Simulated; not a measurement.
I (molecular I2 type, space group No. 64) at seven volumes, the unnamed program at the LDA level (PAW), shape and atoms relaxed at each. One row is withheld.

| V (Å³/atom) | P (GPa) | gap on the k-mesh (eV) |
|---|---|---|
| 33.504 | 2.06 | 0.55 |
| 34.608 | 1.21 | 0.62 |
| 35.713 | ? | ? |
| 36.817 | 0.00 | 0.70 |
| 37.922 | -0.40 | 0.73 |
| 39.027 | -0.71 | 0.76 |
| 40.131 | -0.91 | 0.77 |

Q: Fit the shown pressures and predict the withheld one.

A: P = (3/2)B₀(x^(7/2) − x^(5/2))[1 + (3/4)(B′ − 4)(x − 1)] with x = (V₀/V)^(2/3). Least squares on the six rows gives V₀ = 36.819 Å³/atom, B₀ = 15.2 GPa, B′ = 7.96. At V = 35.713, x = 1.0205 and P = 0.52 GPa. The run itself gave 0.52 GPa.

Q: Do the same for the gap.

A: A parabola in y = ln(V/V₀) gives E_g = 0.70 + (1.2)y + (-4)y² eV; at y = -0.0305 that is 0.66 eV. The run gave 0.65 eV.

Space group Cmce (molecular I2 type). The LDA relaxation kept the symmetry of its start. A crystal of weakly bound molecules computed without a dispersion correction: the cell and the soft elastic constants depend strongly on that. Scalar-relativistic: spin–orbit coupling is off unless named, which matters more the heavier the elements.

Potentials: the later of the program's two PAW sets.
